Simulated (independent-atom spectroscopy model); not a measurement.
# X-ray reflectivity of SiO₂ / Al₂O₃

Simulated: specular X-ray reflectivity by Parratt recursion with Névot-Croce roughness and Henke factors; no beam divergence or background; θ is the grazing angle of incidence, not 2θ. Photon energy 8047.8 eV; layers from the top.

```tsv
layer	density (g/cm³)	thickness (nm)	roughness of its top (nm)
SiO₂	1.94	2.07	0.52
Al₂O₃	3.95	substrate	0.69
```

(θ (°), log₁₀ R): (0.100, 0.00), (0.150, -0.01), (0.200, -0.01), (0.250, -0.02), (0.300, -0.55), (0.350, -1.22), (0.400, -1.64), (0.450, -1.98), (0.500, -2.28), (0.550, -2.56), (0.600, -2.82), (0.650, -3.08), (0.700, -3.34), (0.750, -3.60), (0.800, -3.88), (0.850, -4.18), (0.900, -4.50), (0.950, -4.88), (1.000, -5.32), (1.050, -5.78), (1.100, -5.89), (1.150, -5.67), (1.200, -5.47), (1.250, -5.34), (1.300, -5.25), (1.350, -5.21), (1.400, -5.19), (1.450, -5.19), (1.500, -5.20), (1.550, -5.23), (1.600, -5.26), (1.650, -5.31), (1.700, -5.36), (1.750, -5.42), (1.800, -5.49), (1.850, -5.56), (1.900, -5.64), (1.950, -5.72), (2.000, -5.81), (2.050, -5.91), (2.100, -6.00), (2.150, -6.10), (2.200, -6.21), (2.250, -6.32), (2.300, -6.43), (2.350, -6.55), (2.400, -6.67), (2.450, -6.79), (2.500, -6.91), (2.550, -7.04)

The reflectivity stays below one half from 0.3° on. Away from its ends the grid shows 1 minimum deeper than 0.02 in log₁₀ R, and log₁₀ R is -7.0 at 2.55°.
